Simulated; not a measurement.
Input:

Ca$_{3}$V$_{2}$O$_{8}$:
```yaml
crystal:
  lattice:
    - [4.79630, 2.69596, 0.00000]
    - [-4.79630, 2.69596, 0.00000]
    - [-2.78581, 0.00000, 6.14473]
  atoms:
    - { symbol: Ca, position: [0.82268, 0.17732, 0.41481] }
    - { symbol: Ca, position: [0.17732, 0.82268, 0.58519] }
    - { symbol: Ca, position: [0.00000, 0.00000, 0.00000] }
    - { symbol: V, position: [0.60459, 0.39541, 0.79161] }
    - { symbol: V, position: [0.39541, 0.60459, 0.20839] }
    - { symbol: O, position: [0.76062, 0.76349, 0.70244] }
    - { symbol: O, position: [0.23938, 0.23651, 0.29756] }
    - { symbol: O, position: [0.76349, 0.76062, 0.29756] }
    - { symbol: O, position: [0.23651, 0.23938, 0.70244] }
    - { symbol: O, position: [0.68136, 0.31864, 0.06325] }
    - { symbol: O, position: [0.31864, 0.68136, 0.93675] }
    - { symbol: O, position: [0.25610, 0.74390, 0.30526] }
    - { symbol: O, position: [0.74390, 0.25610, 0.69474] }
```

This is the LDA-relaxed structure. Tensor components refer to the Cartesian frame of this cell.

All from plane-wave PAW LDA, unless another level is named. Predict the electronic dielectric constant ε∞ (DFPT).

3.98 (xx), 4.23 (yy), 4.13 (zz).

Next, the Born charges (a third of the trace)?

Ca +2.63 to +2.92, V +3.51, O -2.00 to -1.77 e.

Space group C2/m. The workflow started from a Materials Project entry (that database holds measured and hypothetical structures alike); the Crystallography Open Database copy checked does not list it. Whether it is the stable phase at ambient conditions was not checked. The LDA relaxation kept the symmetry of its start. At this level the phase is dynamically unstable (imaginary phonons). No spin polarisation was allowed. No Hubbard U is applied.

Potentials: the later of the program's two PAW sets.
